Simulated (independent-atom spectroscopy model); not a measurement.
Calculated: angle-resolved photoelectron peak ratio of a uniform film on a substrate, with effective attenuation lengths from TPP-2M inelastic mean free paths (nominal band gaps) corrected for elastic scattering by the single-scattering albedo, Dirac-Hartree-Slater cross sections, magic-angle geometry in the dipole approximation. Angles are from the surface normal. Film Ti (4.37 g/cm³) on Si (2.33 g/cm³), photon energy 1486.7 eV, peaks Ti 2p3/2 (film) and Si 2s (substrate).

Attenuation lengths: 1.85 nm for the film peak in the film, 2.32 nm for the substrate peak in the film and 2.75 nm in the substrate.

Q: The model is R = R∞·[1 − exp(−d/(L_f cos θ))]/exp(−d/(L_s cos θ)), with L_f and L_s the lengths of the film and substrate peaks in the film, and R∞ = 3.946 the ratio of the two bulk signals. How thick is the film?

```
emission angle (°)  film/substrate ratio
                 0                 0.743
                10                 0.755
                20                 0.793
                30                 0.865
                40                 0.987
                45                  1.08
                50                  1.19
                55                  1.35
```

A: d = 0.33 nm. At normal emission 1 − exp(−d/L_f) = 0.163 and exp(−d/L_s) = 0.867, which gives R ≈ 0.743.
